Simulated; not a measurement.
AgSbAu: settings compared

Launch command:

```bash
dft run input.yaml --threads 1 --pin off --max-ram 2560MiB --backend cpu --events-out ev --progress --plain --runs-dir out
```

input.yaml:

```yaml
crystal:
  lattice:
    - [3.73955308, 6.24584955, 0.02696919]
    - [-3.54844729, 6.13551501, 0.01180937]
    - [0.00894059, 0.01320387, 4.48118145]
  atoms:
    - { symbol: Ag, position: [0.18108, 0.824777, 0.552523] }
    - { symbol: Ag, position: [0.725151, 0.005154, 0.506879] }
    - { symbol: Ag, position: [0.007049, 0.266698, 0.486154] }
    - { symbol: Sb, position: [0.966141, 0.975032, 0.004379] }
    - { symbol: Sb, position: [0.364577, 0.312932, 0.455403] }
    - { symbol: Sb, position: [0.703363, 0.626056, 0.471886] }
    - { symbol: Au, position: [0.598263, 0.436657, 0.043319] }
    - { symbol: Au, position: [0.407325, 0.001678, 0.912692] }
    - { symbol: Au, position: [0.99505, 0.568396, 0.01901] }
kpoints:
  mp_grid: { grid: [3, 3, 4], shift: [0.5, 0.5, 0.5] }
magnetization:
  spin_polarized: false
scf:
  occupations: { method: fermi_dirac, width: 0.0359 }
hamiltonian:
  pseudopotentials: { kind: paw }
  xc: r2scan
basis:
  ecutwfc: 500
output:
  forces: true
  stress: true
  eigenvalues: true
```

Origin of the cell: a known structure type with other elements, at an estimated volume, so it need not be a known compound.

Output of this run (shortened):

```
SCF iter   1: F=—  HF=-81796.207806 eV  Δρ=9.75e-3  dr2=2.24e-1  dr2_τ=3.38e-2  defer=47
SCF iter   2: F=—  HF=-81796.201628 eV  Δρ=4.29e-3  dr2=3.75e-2  dr2_τ=4.99e-3  defer=175
SCF iter   3: F=—  HF=-81796.202661 eV  Δρ=1.68e-3  dr2=6.93e-3  dr2_τ=2.05e-4  defer=175
SCF iter   4: F=—  HF=-81796.203381 eV  Δρ=5.23e-4  dr2=8.53e-4  dr2_τ=3.32e-5  defer=175
SCF iter   5: F=—  HF=-81796.203481 eV  Δρ=2.66e-4  dr2=2.14e-4  dr2_τ=1.31e-5  defer=175
SCF iter   6: F=—  HF=-81796.203475 eV  Δρ=8.24e-5  dr2=2.68e-5  dr2_τ=7.76e-7  defer=175
SCF iter   7: F=—  HF=-81796.203718 eV  Δρ=2.89e-5  dr2=3.30e-6  dr2_τ=1.11e-7  defer=175
SCF iter   8: F=—  HF=-81796.203718 eV  Δρ=1.16e-5  dr2=5.25e-7  dr2_τ=1.05e-8  defer=175
SCF iter   9: F=-81796.203718 eV  HF=-81796.203718 eV  Δρ=4.61e-6  dr2=7.46e-8  dr2_τ=3.45e-9
SCF 1 converged in 9 iterations: F = -81796.203718 eV  dr2 = 7.46e-8
SCF converged after 9 iterations
Free energy (F): -81796.203718 eV
Harris-Foulkes:  -81796.203718 eV  (|F-HF|=3.93e-8)
Internal energy: -81796.188564 eV  (E = F + TS)
E sigma→0 (E₀):  -81796.196141 eV
Entropy (-TS):   -0.015154 eV (-1.684 meV/atom)
Fermi energy:    13.721118 eV
--- Per-component energies (eV) ---
  E_band       = -2412.156245
  E_kinetic    = 4022.447879
  E_local      = -19291.117048  (includes V_loc(G=0)·N_el)
  E_nonlocal   = 1561.954697
  E_hartree    = 8552.049767
  E_xc         = -1569.932571
  E_vxc        = -2017.114517  (∫ρ·V_xc dr)
  E_paw        = -54769.797808  (= ΣΔE_a)
  E_vpaw       = -3934.316063  (= ΣTr[D̂ρ^β])
  E_aug_tail   = 0.002332  (compensation charges beyond the density's cutoff)
  E_vtau       = 141.880039  (kinetic-family band-sum trace: ∫τ·v_τ [+ j·A + Jᵃ·Aᵃ] dr)
  E_ewald      = -20301.257019
  E_core_change = -0.538792  (= ΣΔE_core)
  E_smearing   = -0.015154  (= −TS)
  Σ components = -81796.203718   (vs F -81796.203718, Δ=0.00e0)
--- Forces (eV/Å), atoms counted from 1 ---
  atom   1  Ag     1.923077     0.386604    -1.544694
[… 3 lines left out …]
  atom   5  Sb    -2.089432     0.232865    -0.318624
  atom   6  Sb    -2.740528    -0.247917     0.503785
  atom   7  Au     0.062546    -0.310888    -0.610974
  atom   8  Au    -0.349363    -0.301605     0.108558
  atom   9  Au     0.208977     0.289977    -0.232895
  max |Σ_I F_I| component: 3.78e-5 eV/Å
--- Stress (GPa, compression-positive) ---
        8.192632       0.923568      -0.898872
        0.923568      -0.456459      -0.452864
       -0.898872      -0.452864       1.196980
  P = ⅓ Tr σ = 2.9777 GPa (29.777 kbar)
```

The same input was run again with these changes:

1. `hamiltonian.xc` r2scan → revpbe
2. `hamiltonian.hubbard` default → { sites: [{ species: Au, l: d, u_eff: 4.0 }], double_counting: fll }; `magnetization` { spin_polarized: false } → { spin_polarized: true } (starts: flip); typed moments: none
3. `magnetization` { spin_polarized: false } → { spin_polarized: true, spin_orbit: true }; `hamiltonian.pseudopotentials` { kind: paw } → { kind: nc }; `scf.max_iter` default → 60; typed moments: none

```
 run            end  SCF iterations  P (GPa)  max force component (eV/Å)  moment (μB)  ΔE(σ→0) (meV/atom)
base      converged               9     2.98                       2.741            –                   0
   1      converged               9     6.68                       2.972            –                   –
   2      converged              14     3.94                       2.765         0.00                   –
   3  input refused               0        –                           –            –                   –
```

Energies are compared only where functional, datasets, charge and starting cell are the same.

Caveats of the base run: no moments, though an odd count or open d shells may carry them; no spin-orbit coupling, though heavy elements are present; the k mesh is coarse if the cell is a metal.

Run 1: forces of this functional can be a tenth off on datasets made under PBE.
Run 2: spin is on but no moment was typed.

The base run ran for 90 s on 1 thread of Arm Neoverse V1 (shared host), peak memory 0.96 GiB, from the program's own first density.
